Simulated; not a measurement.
Simulated powder pattern, Cu Kα1, λ = 1.54056 Å (kinematic, ideal powder, no thermal factors, no anomalous dispersion; the 30 strongest lines at most, above 1 %, up to 2θ = 90°):

```csv
2θ (°),d (Å),I/Imax (%)
15.49,5.714,32
23.60,3.766,95
28.33,3.148,43
31.28,2.857,15
33.60,2.665,58
35.83,2.504,22
36.17,2.482,32
39.25,2.294,15
40.51,2.225,100
46.29,1.960,44
47.71,1.905,16
48.29,1.883,12
48.53,1.874,25
52.06,1.755,7.2
56.13,1.637,14
57.46,1.602,17
61.08,1.516,13
61.72,1.502,15
61.77,1.500,17
66.62,1.403,9.8
67.56,1.385,18
68.21,1.374,7.2
68.40,1.370,7.3
68.61,1.367,10
75.23,1.262,9.1
76.69,1.242,7.9
82.92,1.163,11
83.91,1.152,13
84.53,1.145,12
87.65,1.112,10
```

The pattern belongs to a structure relaxed with plane-wave PAW PBEsol.

Task: Which compound is it?
A. Sr2TaNO3, I4mm (Pearson symbol tI14)
B. AlP, P6_222 (Al on 3d, P on 3c)
C. B6P, R-3m (B on 18h, B on 18h, P on 6c)
D. TaP2, Cmc2_1 (Ta on 4a, P on 4a, P on 4a)

Result: D, TaP2, Cmc2_1 (Ta on 4a, P on 4a, P on 4a)

Task: Give the lattice parameters.

Result: a = 3.275 Å, b = 11.428 Å, c = 5.008 Å.

The start of the workflow was typed in or built on a structure type; neither database checked (COD, Materials Project) lists it. Whether it is the stable phase at ambient conditions was not checked. Symmetry was held in the PBEsol relaxation; its stability against distortions is not shown here. No spin polarisation was allowed. Scalar-relativistic: spin–orbit coupling is off unless named, which matters more the heavier the elements.

Potentials: the earlier of the program's two PAW sets. The files were generated under PBE; for other functionals the program regenerates the frozen cores, and for LDA and PBEsol the local potential too.
